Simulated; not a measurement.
## MnF2, settings compared

The input file (plane waves):

```yaml
crystal:
  lattice:
    - [5.10509242, 0.0, 0.0]
    - [0.0, 5.10509242, 0.0]
    - [0.0, 0.0, 3.35584106]
  atoms:
    - { symbol: Mn, position: [0.0, 0.0, 0.0], spin: 4.3 }
    - { symbol: Mn, position: [0.5, 0.5, 0.5], spin: -4.3 }
    - { symbol: F, position: [0.304, 0.304, 0.0] }
    - { symbol: F, position: [0.696, 0.696, 0.0] }
    - { symbol: F, position: [0.804, 0.196, 0.5] }
    - { symbol: F, position: [0.196, 0.804, 0.5] }
kpoints:
  mp_grid: { grid: [4, 4, 5], shift: [0, 0, 0] }
magnetization:
  spin_polarized: true
scf:
  occupations: { method: fermi_dirac }
hamiltonian:
  pseudopotentials: { kind: paw }
  xc: r2scan
basis:
  ecutwfc: 500
output:
  forces: true
  stress: true
  eigenvalues: true
  write_density: true
  write_potential: true
  elf: true
  volumetric_format: npy
```

Run with:

```bash
dft run input.yaml --threads 1 --pin off --max-ram 2560MiB --backend cpu --events-out ev --progress --plain --runs-dir out
```

Origin of the cell: a known structure type with other elements, at an estimated volume, so it need not be a known compound.

The smearing width isn't typed, so it takes its default of 0.1 eV.

Output of this run (shortened):

```
Pseudopotentials: kind: paw
Pseudopotential: Mn, paw, valence charge 15, recommended cutoff 500 eV (meta_gga), Mn.paw
Pseudopotential: F, paw, valence charge 7, recommended cutoff 500 eV (meta_gga), F.paw
Functional definition: r2SCAN
  exchange = r2scan_x(k0 = k0, k1 = k1, a1 = a1)
  correlation = r2scan_c
Crystal: 6 atoms, lattice volume = 87.460 Å³
Basis set: ecut = 500 eV, 2201 PW (Γ), exchange–correlation on 160×160×100 points (64 copies of the dense FFT grid, shifted against one another)
Bands: 40, of which v1, the nominal top of the filled ones, is band 29 counted from 1 (28 counted from 0)
Symmetry: 8 space group operations
Space group: Cmmm (ITA 65), of the structure as read, at distance tolerance 4.4e-5 Å
[… 10 lines left out …]
Starting moments: Σ|m| = 8.6 μB on 2 of 6 sites
Starting magnetic order: altermagnet, d-wave, planar spin-momentum locking; spin-degenerate planes through Γ normal to [0 1 0], [1 0 0] of the run's lattice
Functional: x = r2scan, c = r2scan; τ floored in thin density (d = 2e-4 eV/Å³)
SCF iter   1: F=—  HF=-11063.597894 eV  Δρ=1.51e-1  dr2=6.71e1  dr2_τ=1.65e-1  dr2_m=1.04e0  M=0.000 μB ∫|m|=8.640 μB  defer=28
SCF iter   2: F=—  HF=-11053.558598 eV  Δρ=5.73e-2  dr2=6.32e0  dr2_τ=1.83e-1  dr2_m=1.37e0  M=0.000 μB ∫|m|=9.536 μB  defer=76  κ⁻¹=1.0e0(r=1)
SCF iter   3: F=—  HF=-11052.502562 eV  Δρ=3.12e-2  dr2=1.67e0  dr2_τ=2.64e-2  dr2_m=4.79e-1  M=0.000 μB ∫|m|=9.651 μB  defer=76  κ⁻¹=2.0e-2(r=2)
SCF iter   4: F=—  HF=-11052.383686 eV  Δρ=1.14e-2  dr2=2.60e-1  dr2_τ=5.15e-3  dr2_m=2.10e-2  M=0.000 μB ∫|m|=9.724 μB  defer=84  κ⁻¹=3.5e-3(r=3)
SCF iter   5: F=—  HF=-11052.455918 eV  Δρ=6.31e-3  dr2=7.86e-2  dr2_τ=1.58e-3  dr2_m=2.01e-3  M=0.000 μB ∫|m|=9.751 μB  defer=112
[… 6 lines left out …]
SCF iter  12: F=—  HF=-11052.500666 eV  Δρ=2.99e-5  dr2=1.47e-6  dr2_τ=6.27e-8  dr2_m=1.85e-7  M=0.000 μB ∫|m|=9.763 μB  defer=112  κ⁻¹=7.9e-6(r=7)
SCF iter  13: F=—  HF=-11052.500669 eV  Δρ=1.84e-5  dr2=5.69e-7  dr2_τ=1.48e-8  dr2_m=5.06e-8  M=0.000 μB ∫|m|=9.763 μB  defer=112  κ⁻¹=6.0e-7(r=8)
SCF iter  14: F=—  HF=-11052.500668 eV  Δρ=8.34e-6  dr2=1.34e-7  dr2_τ=3.97e-9  dr2_m=6.85e-9  M=0.000 μB ∫|m|=9.763 μB  defer=112  κ⁻¹=2.9e-7(r=8)
SCF iter  15: F=—  HF=-11052.500668 eV  Δρ=4.52e-6  dr2=9.45e-9  dr2_τ=4.15e-10  dr2_m=1.31e-8  M=-0.000 μB ∫|m|=9.763 μB  defer=112  κ⁻¹=5.7e-7(r=8)
SCF iter  16: F=-11052.500668 eV  HF=-11052.500668 eV  Δρ=6.01e-7  dr2=5.63e-10  dr2_τ=1.70e-11  dr2_m=8.03e-11  M=0.000 μB ∫|m|=9.763 μB
SCF 1 converged in 16 iterations: F = -11052.500668 eV  dr2 = 5.63e-10
this state was not tested for a lower state beside it, because the mixer in use, unlike msr1, does not test its closes by its own steps (another_mixer; see scf.mixing.algorithm and scf.lower_state_search)
SCF converged after 16 iterations
Magnetization: 0.0000 μB (29.0000 up, 29.0000 down)
Absolute magnetization: 9.7642 μB (∫|ρ↑−ρ↓|, with the PAW one-centre terms)
Spin contamination: 4.9775 ħ² per cell (⟨S²⟩ above its minimum at these occupations)
Per-site moments (μB) at R_I (Å): [(4.331106, 0.905349), (-4.331106, 0.905349), (-0.027434, 0.905349), (-0.027434, 0.905349), (0.027434, 0.905349), (0.027434, 0.905349)]
Free energy (F): -11052.500668 eV
Harris-Foulkes:  -11052.500668 eV  (|F-HF|=1.37e-9)
Internal energy: -11052.500668 eV  (E = F + TS)
E sigma→0 (E₀):  -11052.500668 eV
Entropy (-TS):   -0.000000 eV (-0.000 meV/atom)
Fermi energy:    6.094334 eV
--- Per-component energies (eV) ---
  E_band       = -949.557750
  E_kinetic    = 1422.544554
  E_local      = -7544.296688  (includes V_loc(G=0)·N_el)
  E_nonlocal   = 809.996190
  E_hartree    = 3010.597742
  E_xc         = -526.506756
  E_vxc        = -773.722821  (∫ρ·V_xc dr)
  E_paw        = -3454.780773  (= ΣΔE_a)
  E_vpaw       = -941.465989  (= ΣTr[D̂ρ^β])
  E_aug_tail   = 0.004101  (compensation charges beyond the density's cutoff)
  E_vtau       = 56.189183  (kinetic-family band-sum trace: ∫τ·v_τ [+ j·A + Jᵃ·Aᵃ] dr)
  E_ewald      = -4769.367383
  E_core_change = -0.691652  (= ΣΔE_core)
[… 5 lines left out …]
  atom   2  Mn     0.000000     0.000000     0.000000
  atom   3  F      0.089686     0.089686     0.000000
  atom   4  F     -0.089686    -0.089686     0.000000
  atom   5  F      0.089686    -0.089686     0.000000
  atom   6  F     -0.089686     0.089686     0.000000
  max |Σ_I F_I| component: 1.39e-17 eV/Å
--- Stress (GPa, compression-positive) ---
       -8.539008       0.000000       0.000000
        0.000000      -8.539008       0.000000
        0.000000       0.000000      -8.625364
  P = ⅓ Tr σ = -8.5678 GPa (-85.678 kbar)
```

The same input was run again with these changes:

1. `kpoints.mp_grid.shift` [0, 0, 0] → [0.5, 0.5, 0.5]; `basis.ecutwfc` 500 → "700 eV"
2. `scf.mixing.algorithm` default → msr1; `scf.mixing.beta` default → 0.2; `basis.xc_grid` default → 4
3. `accuracy` default → high; `basis.ecutwfc` 500 → "18.4 Ry"
4. `hamiltonian.dispersion` default → d4; `scf.occupations.method` fermi_dirac → methfessel_paxton; `scf.occupations.width` default → 0.15; `kpoints.mp_grid.grid` [4, 4, 5] → [3, 3, 4]

```
 run        end  SCF iterations  P (GPa)  max force component (eV/Å)  gap on mesh (eV)  moment (μB)  ΔE(σ→0) (meV/atom)
base  converged              16    -8.57                       0.090              3.07         0.00                   0
   1  converged              16    -8.60                       0.090              3.70         0.00               -5.62
   2  converged              12    -8.57                       0.090              3.07         0.00                0.00
   3  converged              19    -8.16                       0.149              3.28         0.00             2249.28
   4  converged              15    -9.09                       0.089              3.08         0.00                   –
```

Energies are compared only where functional, datasets, charge and starting cell are the same.

Not properties of the system: run 3 (too coarse or loose: `basis.ecutwfc` = "18.4 Ry"), run 4 (too coarse or loose: `kpoints.mp_grid.grid` = [3, 3, 4]).

Caveats of the base run: one start, so the magnetic state may not be the lowest.

Run 3: the cutoff lies below the datasets' advice.

The base run ran for 36 s on 1 thread of Arm Neoverse V2, on a shared host, peak memory 0.62 GiB, from the program's own first density.
